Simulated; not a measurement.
NbC (rock salt): γ-surface

NbC (rock salt) is sheared across one {100} plane: the third cell vector gains the shift, so faults repeat every 6.7 Å. The cut lies between planes 2.24 Å apart; the cell height is held.

```yaml
crystal:
  lattice:
    - [3.17148, 0.00000, 0.00000]
    - [0.00000, 3.17148, 0.00000]
    - [1.58574, 1.58574, 6.72773]
  atoms:
    - { symbol: Nb, position: [0.00000, 0.00000, 0.83333] }
    - { symbol: Nb, position: [0.33333, 0.33333, 0.16667] }
    - { symbol: Nb, position: [0.66667, 0.66667, 0.50000] }
    - { symbol: C, position: [0.50000, 0.50000, 0.83333] }
    - { symbol: C, position: [0.83333, 0.83333, 0.16667] }
    - { symbol: C, position: [0.16667, 0.16667, 0.50000] }
```

In-plane vectors a = (3.171, 0.000) Å, b = (0.000, 3.171) Å, area 10.06 Å². The shift is x·a + y·b, and the map repeats with period 1 in x and y. The shift is rigid: no atom relaxes. γ = [E(shift) − E(0)] / area.

Calculation: PBE (plane waves to 420 eV, PAW, scalar-relativistic). k mesh 13×13×13 (Γ-centred), Fermi-Dirac smearing 0.05 eV. E is the zero-smearing estimate. Compression counts positive. Points where atoms come too close for the PAW data are left out (x in tables, blank in figures). With partly filled bands, the k mesh leaves noise in γ, roughly 0.02 J/m² as judged from a few cases. Faults lie only 6.7 Å apart, and holding the cell height and the atoms raises γ above its relaxed value. NbC is run without spin polarisation. NbC was relaxed with its symmetry unable to fall. The zero of γ is zero shift.

γ (meV/Å²), with x across and y down:

| y \ x | 0.000 | 0.167 | 0.333 | 0.500 | 0.667 | 0.833 |
|---|---|---|---|---|---|---|
| 0.000 | 0 | 60 | 170 | 222 | 170 | 60 |
| 0.167 | 60 | 116 | 229 | 283 | 229 | 116 |
| 0.333 | 170 | 229 | x | x | x | 229 |
| 0.500 | 222 | 283 | x | x | x | 283 |
| 0.667 | 170 | 229 | x | x | x | 229 |
| 0.833 | 60 | 116 | 229 | 283 | 229 | 116 |

σ normal to the fault (GPa), with x across and y down:

| y \ x | 0.000 | 0.167 | 0.333 | 0.500 | 0.667 | 0.833 |
|---|---|---|---|---|---|---|
| 0.000 | -0.4 | 3.2 | 8.0 | 9.3 | 8.0 | 3.2 |
| 0.167 | 3.2 | 6.4 | 13.8 | 19.4 | 13.8 | 6.4 |
| 0.333 | 8.0 | 13.8 | x | x | x | 13.8 |
| 0.500 | 9.3 | 19.4 | x | x | x | 19.4 |
| 0.667 | 8.0 | 13.8 | x | x | x | 13.8 |
| 0.833 | 3.2 | 6.4 | 13.8 | 19.4 | 13.8 | 6.4 |

What the scan shows:

Local minima besides zero shift: no grid point is one
Highest γ on the easiest grid path from zero shift to a (an upper estimate of the barrier on so coarse a grid): 3.56 J/m²
Lowest place on the grid: x = 0.000, y = 0.000 (0.00 J/m²)

(The slope of γ gives the shear force per area between the displaced halves; near zero shift its curvature is an elastic stiffness.)
